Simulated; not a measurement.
Zr2CN:
```xyz
4
Lattice="1.6439 0.9491 5.3749 -1.6439 0.9491 5.3749 0.0000 -1.8982 5.3749" Properties=species:S:1:pos:R:3 pbc="T T T"
Zr     0.0000     0.0000    12.0785
Zr     0.0000     0.0000     4.0461
C      0.0000     0.0000     0.0000
N      0.0000     0.0000     8.0623
```

Relaxed with r²SCAN. Special points in fractions of this cell's reciprocal vectors: Γ (0.000, 0.000, 0.000); T (0.500, 0.500, 0.500); H2 (0.813, 0.187, 0.500); H0 (0.500, -0.187, 0.187); L (0.500, 0.000, 0.000); S0 (0.344, -0.344, 0.000); S2 (0.656, 0.000, 0.344); F (0.500, 0.000, 0.500).

Problem. List the band energies nearest the Fermi level at these points for r²SCAN in a plane-wave PAW code.

Solution. In eV from the Fermi level; about four levels below and three above (degenerate sets whole), none deeper than 8.9 eV; points with the same levels are listed once.

| k | below | above |
|---|---|---|
| Γ | -4.93 -4.93 -1.32 -1.10 -1.10 | 0.23 0.24 0.24 |
| T | -4.29 -4.29 -2.87 -2.87 | 1.32 1.59 1.59 |
| H2 | -4.64 -3.83 -3.77 -3.28 | 1.08 1.53 3.29 |
| L | -4.37 -3.57 -2.82 -0.02 | 0.77 4.12 4.27 |
| S0 | -4.65 -3.87 -3.72 -3.29 | 1.10 2.19 2.48 |
| F | -3.48 -2.78 -1.90 -1.73 | 3.74 3.75 3.76 |

Space group R-3m. The first step of the workflow began from a Materials Project structure, measured or hypothetical; the Crystallography Open Database copy checked does not list it. Its standing as an ambient phase is unchecked. The r²SCAN relaxation kept the symmetry of its start; its stability against distortions is not shown here. No spin polarisation was allowed. With an odd number of electrons in the cell and no spin polarisation, the count alone makes it a metal. Scalar-relativistic: spin–orbit coupling is off unless named, which matters more the heavier the elements.

Potentials: the earlier of the program's two PAW sets. The files were generated under PBE; for other functionals the program regenerates the frozen cores, and for LDA and PBEsol the local potential too.
